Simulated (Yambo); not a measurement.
Material: GeSi (wurtzite, space group P6_3mc, No. 186) under biaxial strain of -2 % along x and y, z relaxed; a = b = 3.8243 Å, c = 6.4756 Å, α = β = 90.00°, γ = 120.00° (4 atoms in the cell). The PBEsol cell relaxed from Materials Project entry mp-978534 was given a biaxial strain of -2 % along x and y, z relaxed, and the atoms were relaxed again.

With PBE (stringent potentials; Quantum ESPRESSO, PseudoDojo norm-conserving, 124 Ry, scalar-relativistic), the gap between the mesh's edge points (Γ → (0, 0.333, 0)) is 0.728 eV.

Q: Estimate the G0W0 gap between the same points from Yambo (3×3×2 Γ-centred k mesh, bands 9 to 379 and a 15 Ry block in the screening, 379 bands in G with the Bruneval-Gonze terminator, plasmon pole fitted at 27.2 eV).

A: The correction is 0.480 eV, giving 1.208 eV, 1.7 times the PBE value. The mesh misses a band edge: along a dense path the PBE gap is 0.35 eV against 0.73 eV on the mesh. Convergence of the G0W0 settings was not tested. The k mesh is coarse. Spin-orbit splittings are left out.

The structure is a Materials Project entry; no match was found in the copy of COD used, and its stability was not checked.
